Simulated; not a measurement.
Relaxed-ion elastic tensor of Nb$_{3}$Au (A15 (Cr3Si type), Pm-3n) in GPa (Voigt order), PBEsol (plane waves, PAW); density 11.40 g/cm³, 17.33 Å³ per atom.

```json
[
 {"": "1", "1": "376", "2": "113", "3": "113", "4": "0.0", "5": "0.0", "6": "0.0"},
 {"": "2", "1": "113", "2": "376", "3": "113", "4": "0.0", "5": "0.0", "6": "0.0"},
 {"": "3", "1": "113", "2": "113", "3": "376", "4": "0.0", "5": "0.0", "6": "0.0"},
 {"": "4", "1": "0.0", "2": "0.0", "3": "0.0", "4": "52.1", "5": "0.0", "6": "0.0"},
 {"": "5", "1": "0.0", "2": "0.0", "3": "0.0", "4": "0.0", "5": "52.1", "6": "0.0"},
 {"": "6", "1": "0.0", "2": "0.0", "3": "0.0", "4": "0.0", "5": "0.0", "6": "52.1"}
]
```

Question: Is the crystal mechanically stable?

Answer: Yes: the smallest eigenvalue of C is 52.1 GPa.

Question: Work out the Voigt, Reuss and Hill averages.

Answer: K_V = 201, K_R = 201, K_H = 201; G_V = 83.7, G_R = 68.6, G_H = 76.2 GPa.

Question: Give Young's modulus, Poisson's ratio, Pugh's ratio and the universal anisotropy index.

Answer: E = 9KG/(3K + G) = 203 GPa; ν = 0.33; K/G = 2.64 (ductile by the Pugh limit of 1.75); A_U = 5G_V/G_R + K_V/K_R − 6 = 1.10.

Question: Estimate the sound speeds and the Debye temperature.

Answer: v_l = √((K + 4G/3)/ρ) = 5150 m/s, v_t = √(G/ρ) = 2590 m/s, mean 2900 m/s; Θ = (h/k)(3n/4πV)^(1/3) v_m = 334 K.

Question: Give the Zener ratio and Young's modulus along [100], [110] and [111].

Answer: A = 2C44/(C11 − C12) = 0.40; 1/E = S11 − 2(S11 − S12 − S44/2)Γ with Γ = 0, 1/4, 1/3 gives 323, 167, 144 GPa.

Question: Solve the Christoffel equation for the three sound speeds along [100], [110], [111].

Answer: Eigenvalues of C_ijkl n_j n_l equal ρv². In km/s, slowest first: [100] 2.14, 2.14, 5.74; [110] 2.14, 3.39, 5.10; [111] 3.03, 3.03, 4.87.

The first step of the workflow began from a Materials Project structure, measured or hypothetical; the Crystallography Open Database files this formula in space group No. 223, but the cells were not matched. Its standing as an ambient phase is unchecked. Symmetry was held in the PBEsol relaxation; its stability against distortions is not shown here. The run is not spin-polarised. As this level gives no gap, shear constants depend on the k-mesh and smearing (Fermi–Dirac, 0.1 eV here). Scalar-relativistic: spin–orbit coupling is off unless named, which matters more the heavier the elements.

Potentials: the later of the program's two PAW sets.
